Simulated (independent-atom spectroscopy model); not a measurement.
## Angle-resolved photoemission from 11 nm TaN on Si

Calculated: angle-resolved photoelectron peak ratio of a uniform film on a substrate, with effective attenuation lengths from TPP-2M inelastic mean free paths (nominal band gaps) corrected for elastic scattering by the single-scattering albedo, Dirac-Hartree-Slater cross sections, magic-angle geometry in the dipole approximation. Angles are from the surface normal. Film TaN (13.86 g/cm³) on Si (2.33 g/cm³), photon energy 5414.7 eV, peaks Ta 3d5/2 (film) and Si 1s (substrate).

Attenuation lengths: 3.47 nm for the film peak in the film, 3.38 nm for the substrate peak in the film and 6.42 nm in the substrate.

The ratio is R = R∞·[1 − exp(−d/(L_f cos θ))]/exp(−d/(L_s cos θ)), with L_f and L_s the first two lengths and R∞ = 1.602 the ratio of the bulk signals, which holds the third.

| emission angle (°) | film/substrate ratio |
| --- | --- |
| 0 | 39.8 |
| 10 | 42.0 |
| 20 | 49.5 |
| 30 | 67.0 |
| 40 | 111 |
| 45 | 158 |
| 50 | 252 |
